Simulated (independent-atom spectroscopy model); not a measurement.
**Microprobe k-ratios of Ba₃MgTa₂O₉**

Material: Ba₃MgTa₂O₉, density 7.64 g/cm³ (from a cell in the Crystallography Open Database). Simulated microprobe data: single-scattering Monte Carlo (8000 tracks, Dirac elastic cross sections, Joy-Luo stopping), k-ratios against notional pure-element standards, absorption on the way out, no fluorescence or Coster-Kronig feeding. H to Be give no line. Absorption of lines under 1 keV comes from tables that are poor there, so their k-ratios are uncertain by tens of per cent; lines near an edge of the matrix are ill-defined too.

Beam 20 keV at normal incidence, take-off angle 52.5°.

```csv
line,mass share (%),k-ratio,k / mass fraction,escaping fraction,mean depth (nm)
Ba Lα,43.7,0.394,0.90,0.88,330
Mg Kα,2.6,0.0126,0.49,0.33,390
Ta Lα,38.4,0.338,0.88,0.95,270
O Kα,15.3,0.0866,0.57,0.25,410
```

Run: 0.92 s of CPU time on 1 thread of Intel(R) Xeon(R) Processor @ 2.60GHz (shared host), peak memory 0.87 GiB. The time includes the standards where they had not yet been cached.
